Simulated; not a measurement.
Simulated powder pattern, Ag Kα, λ = 0.560885 Å (kinematic, ideal powder, no thermal factors, no anomalous dispersion; the 30 strongest lines at most, above 1 %, up to 2θ = 30°):

```tsv
2θ (°)	I/Imax (%)
8.21	11
9.83	100
13.59	44
14.24	29
15.24	10
16.26	9.6
16.46	2.8
17.33	22
17.92	6.5
18.24	2.8
19.74	15
21.68	18
21.83	9.7
22.50	14
23.21	2.1
23.27	9.5
24.42	11
24.80	2.6
25.40	5.4
26.08	2.1
27.12	4.4
27.34	9.6
27.38	5.5
28.51	5.0
28.71	1.1
29.23	3.9
29.79	2.8
29.91	1.4
```

The pattern belongs to a structure relaxed with DFT-PBE with PAW potentials.

**Question.** Which of these materials gives this?
A. Ta, bcc (W type)
B. MgTe, wurtzite
C. Co, hcp (Mg type)
D. Te, trigonal Se type

**Answer.** D, Te, trigonal Se type

**Question.** Give the lattice parameters.

**Answer.** a = 4.525 Å, c = 5.951 Å.

Space group P3_121 (trigonal Se type). The PBE relaxation kept the symmetry of its start. A crystal of weakly bound chains computed without a dispersion correction: the cell and the soft elastic constants depend strongly on that. Spin–orbit coupling is left out wherever it is not named.

Potentials: the later of the program's two PAW sets.
